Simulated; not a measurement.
Input file for the program:

Input:
```yaml
crystal:
  lattice:
    - [0.0, 2.8560110843, 2.8560110843]
    - [2.8560110843, 0.0, 2.8560110843]
    - [2.8560110843, 2.8560110843, 0.0]
  atoms:
    - { symbol: Ca, position: [0.0, 0.0, 0.0] }
    - { symbol: S, position: [0.5, 0.5, 0.5] }
kpoints:
  mp_grid: { grid: [8, 8, 8] }
  band_path:
    path:
      - [[0.0, 0.0, 0.0], [0.5, 0.0, 0.5], [0.625, 0.25, 0.625]]  # Γ-X-U
      - [[0.375, 0.375, 0.75], [0.0, 0.0, 0.0], [0.5, 0.5, 0.5], [0.5, 0.25, 0.75], [0.5, 0.0, 0.5]]  # K-Γ-L-W-X
      - [VBM, CBM]
    npoints: 18
basis: { xc_grid: 2 }
hamiltonian:
  xc: pbe
  pseudopotentials: { kind: paw }
scf:
  n_extra_bands: 8
  convergence: { dr2_threshold: 0.0000000001 }
  occupations: { method: fixed }
checkpoint: { write: static.run }
output:
  forces: true
  stress: true
  eigenvalues: true
  cutoff_correction: 700 eV
  dos:
    e_range: [-15.0, 12.0]
    de: 0.05
    nscf_kmesh: { grid: [13, 13, 13] }
    projected: { site_lists: { cell: [Ca, S] } }
```

Output (shortened):

```
Pseudopotential: Ca, paw, valence charge 10
Pseudopotential: S, paw, valence charge 6
Functional definition: PBE
Crystal: 2 atoms, lattice volume = 46.592 Å³
Basis set: ecut = 420 eV, 941 PW (Γ), exchange–correlation on 54×54×54 points (8 copies of the dense FFT grid, shifted against one another)
Bands: 16, of which v1, the nominal top of the filled ones, is band 8 counted from 1 (7 counted from 0)
Symmetry: 48 space group operations
Space group: Fm-3m (ITA 225), of the structure as read, at distance tolerance 3.6e-5 Å
k-points: 29 of 512
SCF iter   1: F=—  HF=-2723.262170 eV  |F-HF|=—  |Δ(HF+E_count)|=         —  Δρ=3.39e-4  dr2=2.76e-5  ethr=1.77e-3  ⟨swp⟩=4.8  Hψ=2383  notcnv=0  defer=97
preconditioner: auto → none
SCF iter   2: F=—  HF=-2723.262066 eV  |F-HF|=—  |Δ(HF+E_count)|=   1.04e-4  Δρ=3.11e-4  dr2=7.73e-5  ethr=1.72e-7  ⟨swp⟩=3.1  Hψ=1062  notcnv=0  defer=167
SCF iter   3: F=—  HF=-2723.262064 eV  |F-HF|=—  |Δ(HF+E_count)|=   1.62e-6  Δρ=9.81e-5  dr2=2.17e-6  ethr=1.72e-7  ⟨swp⟩=2.8  Hψ=683  notcnv=0  defer=137
SCF iter   4: F=—  HF=-2723.262072 eV  |F-HF|=—  |Δ(HF+E_count)|=   7.48e-6  Δρ=6.37e-5  dr2=1.94e-6  ethr=1.36e-8  ⟨swp⟩=2.1  Hψ=496  notcnv=0  defer=67
SCF iter   5: F=—  HF=-2723.262075 eV  |F-HF|=—  |Δ(HF+E_count)|=   3.61e-6  Δρ=2.99e-5  dr2=6.89e-7  ethr=1.21e-8  ⟨swp⟩=2.3  Hψ=495  notcnv=0  defer=66
SCF iter   6: F=—  HF=-2723.262075 eV  |F-HF|=—  |Δ(HF+E_count)|=   5.56e-8  Δρ=1.27e-5  dr2=1.41e-7  ethr=4.31e-9  ⟨swp⟩=1.8  Hψ=443  notcnv=0  defer=66
SCF iter   7: F=—  HF=-2723.262075 eV  |F-HF|=—  |Δ(HF+E_count)|=   4.27e-8  Δρ=3.34e-6  dr2=9.90e-9  ethr=8.83e-10  ⟨swp⟩=2.1  Hψ=486  notcnv=0  defer=66
SCF iter   8: F=—  HF=-2723.262075 eV  |F-HF|=—  |Δ(HF+E_count)|=   3.26e-9  Δρ=4.39e-7  dr2=1.78e-10  ethr=6.19e-11  ⟨swp⟩=2.1  Hψ=491  notcnv=0  defer=66
SCF iter   9: F=-2723.262075 eV  HF=-2723.262075 eV  |F-HF|=2.27e-12  |Δ(HF+E_count)|=  4.55e-11  Δρ=6.25e-8  dr2=3.63e-12  ethr=1.00e-12  ⟨swp⟩=10.1  Hψ=2900  notcnv=0
SCF 1 converged in 9 iterations: F = -2723.262075 eV  dr2 = 3.63e-12
NSCF: frozen V_eff on 16 k-points
NSCF: frozen V_eff on 16 k-points
NSCF: frozen V_eff on 8 k-points
NSCF: frozen V_eff on 5 k-points
NSCF: frozen V_eff on 5 k-points
NSCF: frozen V_eff on 5 k-points
NSCF: frozen V_eff on 5 k-points
NSCF: frozen V_eff on 3 k-points
NSCF: frozen V_eff on 129 k-points
NSCF: frozen V_eff on 84 k-points
SCF converged after 9 iterations
Free energy (F): -2723.262075 eV
Harris-Foulkes:  -2723.262075 eV  (|F-HF|=2.27e-12)
Internal energy: -2723.262075 eV  (E = F + TS)
E sigma→0 (E₀):  -2723.262075 eV
Estimated correction to a cutoff of 700 eV: -0.000453 eV
Fermi energy:    5.876734 eV
--- Per-component energies (eV) ---
  E_band       = -136.209140
  E_kinetic    = 386.287316
  E_local      = -827.644009  (includes V_loc(G=0)·N_el)
  E_nonlocal   = 91.643812
  E_hartree    = 271.834487
  E_xc         = -235.947303
  E_vxc        = -260.720255  (∫ρ·V_xc dr)
  E_paw        = -1458.653573  (= ΣΔE_a)
  E_vpaw       = -69.444980  (= ΣTr[D̂ρ^β])
  E_aug_tail   = -0.000004  (compensation charges beyond the density's cutoff)
  E_ewald      = -950.782803
  E_smearing   =  0.000000  (= −TS)
  E_closure    = 0.000000  (closes the sum)
  Σ components = -2723.262075   (vs F -2723.262075, Δ=0.00e0)
  [band-id]    e_kinetic+e_local+e_nonlocal+2·e_hartree+e_vxc+e_vpaw+e_augmentation_tail = -136.209145   (vs E_band -136.209140, Δ=-5.42e-6)
--- Forces (eV/Å), atoms counted from 1 ---
  atom   1  Ca     0.00000000     0.00000000     0.00000000
  atom   2  S      0.00000000     0.00000000     0.00000000
  max |Σ_I F_I| component: 0.0 eV/Å
--- Stress (GPa, compression-positive) ---
       -0.007173       0.000000       0.000000
        0.000000      -0.007173       0.000000
        0.000000       0.000000      -0.007173
  P = ⅓ Tr σ = -0.0072 GPa (-0.072 kbar)
--- Band table (eV; the first three rows and the last of 29) ---
  k-point 0: bands = ["-33.3660", "-14.3435", "-14.3435", "-14.3435", "-5.4138", "5.8767", "5.8767", "5.8767", "9.9751", "10.0416", "10.0416", "10.0416", "10.6222", "10.6222", "16.7072", "18.8332"]
  k-point 1: bands = ["-33.3644", "-14.3675", "-14.3454", "-14.3454", "-5.3091", "5.2238", "5.6570", "5.6570", "10.0272", "10.2664", "10.2664", "10.7496", "11.0220", "11.0220", "16.8154", "18.4647"]
  k-point 2: bands = ["-33.3606", "-14.4244", "-14.3498", "-14.3498", "-5.0434", "4.0737", "5.2230", "5.2230", "10.1525", "10.8367", "10.8367", "12.0193", "12.0193", "12.0818", "16.1673", "17.2036"]
  k-point 28: bands = ["-33.3518", "-14.4254", "-14.4254", "-14.3995", "-4.6897", "4.1144", "4.1144", "4.3497", "10.6907", "10.6907", "11.8403", "12.2582", "12.6314", "15.1130", "15.8846", "16.0444"]
```

Cost: around 5 core-seconds (rough) on shared cores.

Symmetry was held in the PBE relaxation.

Potentials: the later of the program's two PAW sets.

The program is a plane-wave DFT code.
